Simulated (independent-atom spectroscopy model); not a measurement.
# Ion backscattering of Mg₁₄NiSn

Material: Mg₁₄NiSn, density 2.503 g/cm³ (from a DFT-relaxed cell). Calculated for a thin film: kinematic factor at the mean atomic weight, Rutherford cross section in the laboratory frame with L'Ecuyer screening, area = atoms × cross section. Energy loss, isotope splitting and nuclear resonances are left out, resolution is ideal, and atoms about as light as the ion give no peak.

Conditions: 1.5 MeV ⁴He ions, scattering angle 170°.

```
energy (keV)  assignment  relative intensity  kinematic factor  cross section (b/sr)
         775          Mg                77.4            0.5170                 0.318
        1144          Ni                31.3            0.7625                  1.81
        1312          Sn               100.0            0.8747                  5.76
```

Problem. How do the shares of the listed intensity compare with the atomic fractions?

Solution. Sn: 47.9 % of the intensity, 6.2 % of the atoms; Mg: 37.1 % of the intensity, 87.5 % of the atoms; Ni: 15.0 % of the intensity, 6.2 % of the atoms. The Rutherford cross section grows roughly as Z².
